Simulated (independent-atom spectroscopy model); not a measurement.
**X-ray reflectivity of Ga₂O₃ / Si**

Model calculation of the specular X-ray reflectivity by Parratt recursion with Névot-Croce roughness and Henke factors; no beam divergence or background; θ is the grazing angle of incidence, not 2θ. Photon energy 6930.3 eV; layers from the top.

```tsv
layer	density (g/cm³)	thickness (nm)	roughness of its top (nm)
Ga₂O₃	5.58	2.39	0.8
Si	2.33	substrate	0.45
```

(θ (°), log₁₀ R): (0.100, -0.01), (0.150, -0.02), (0.200, -0.03), (0.250, -0.07), (0.300, -0.71), (0.350, -1.03), (0.400, -1.25), (0.450, -1.43), (0.500, -1.59), (0.550, -1.73), (0.600, -1.86), (0.650, -1.98), (0.700, -2.09), (0.750, -2.21), (0.800, -2.32), (0.850, -2.43), (0.900, -2.54), (0.950, -2.65), (1.000, -2.76), (1.050, -2.87), (1.100, -2.98), (1.150, -3.09), (1.200, -3.21), (1.250, -3.33), (1.300, -3.45), (1.350, -3.58), (1.400, -3.71), (1.450, -3.84), (1.500, -3.98), (1.550, -4.12), (1.600, -4.27), (1.650, -4.43), (1.700, -4.59), (1.750, -4.75), (1.800, -4.92), (1.850, -5.10), (1.900, -5.27), (1.950, -5.43), (2.000, -5.58), (2.050, -5.69)

The reflectivity stays below one half from 0.3° on. Away from its ends the grid shows no minima deeper than 0.02 in log₁₀ R, and log₁₀ R is -5.7 at 2.05°.
